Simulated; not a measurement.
One stationary structure of AlN. All values below come from PBE (plane waves to 420 eV, PAW, scalar-relativistic).

```
CELL_PARAMETERS angstrom
      0.00000     2.03486     2.03486
      2.03486     0.00000     2.03486
      2.03486     2.03486     0.00000
ATOMIC_POSITIONS crystal
  N  0.00000 0.00000 0.00000
  Al 0.50000 0.50000 0.50000
```

### Question
Find the space group and the Wyckoff positions (tolerance 0.01 Å).

### Answer
Space group Fm-3m (No. 225); a = b = c = 4.0697 Å, α = β = γ = 90.00°

```csv
atom,site,symmetry,x,y,z
N,4a,m-3m,0.0000,0.0000,0.0000
Al,4b,m-3m,0.5000,0.5000,0.5000
```

This is the rock salt type.

### Question
Give the shortest distances between elements (the closest pairs, up to four, under 3.6 Å).

### Answer
Al–N 2.03 Å; N–N 2.88 Å; Al–Al 2.88 Å.

The volume per atom is 8.43 Å³ and the band gap comes out as 4.44 eV, indirect (valence top at Γ, conduction bottom at X) (no spin-orbit coupling). The smallest direct gap is 5.39 eV at Γ.

No spin polarisation in the result.

The run could not lose the symmetry of its start.

All atoms sit on sites fixed by symmetry, so only the cell could relax.

The relaxed structure has the type that AlN is known to take under pressure; here it was relaxed at zero pressure, from a generated start.
